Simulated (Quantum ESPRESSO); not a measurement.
Field gradients of NaBH4 from the PAW reconstruction of the field gradient on a scalar-relativistic PBE ground state (a modified build of Quantum ESPRESSO, JTH datasets). The input of pw.x:

```
&CONTROL
  calculation = 'scf'
  prefix = 'x'
  pseudo_dir = './pseudo'
  outdir = './out'
  tprnfor = .true.
/
&SYSTEM
  ibrav = 0
  nat = 6
  ntyp = 3
  ecutwfc = 60
  ecutrho = 240
  occupations = 'fixed'
  nbnd = 12
/
&ELECTRONS
  conv_thr = 1e-11
/
ATOMIC_SPECIES
Na 22.990 Na.GGA_PBE-JTH.UPF
B 10.810 B.GGA_PBE-JTH.UPF
H 1.008 H.GGA_PBE-JTH.UPF
CELL_PARAMETERS angstrom
    0.000000000000     3.049321300000     3.004034350000
    3.004034350000     0.000000000000     3.004034350000
    3.004034350000     3.049321300000     0.000000000000
ATOMIC_POSITIONS crystal
Na     0.000000000000     0.000000000000     0.000000000000
B      0.500000000000     0.500000000000     0.500000000000
H      0.615982451800     0.149466015200     0.615982451800
H      0.615982451800     0.618569081200     0.615982451800
H      0.149466015200     0.615982451800     0.618569081200
H      0.618569081200     0.615982451800     0.149466015200
K_POINTS automatic
7 7 7 0 0 0
```
The cell was made here from a computed Materials Project entry: strained by +1 % along the cube axis and by -0.5 % across it, atoms relaxed (PBE without dispersion, pw.x of Quantum ESPRESSO, symmetry kept). The parent is NaBH4 in F-43m; whether this form has been observed was not checked. Stability against distortions was not tested.

Vzz is the sum of three terms, each taken along its main axis: the smooth valence density, the ions (nucleus and frozen core) with the augmentation charges of all other spheres, and the all-electron minus smooth density in the atom's own sphere. The split hangs on the datasets.  Cores are frozen. Against all-electron runs on small test molecules, this scheme's |Vzz| missed by −3 to +1 % on H.

```tsv
site	smooth valence density	ions and other spheres	own sphere	Vzz (a.u.)
H (atoms 3, 4, 5, 6)	-0.292	0.472	[?]	[?]
```

### Question
Fill in the missing entries.

### Answer

- H (atoms 3, 4, 5, 6), own sphere: -0.001
- H (atoms 3, 4, 5, 6), Vzz (a.u.): 0.179
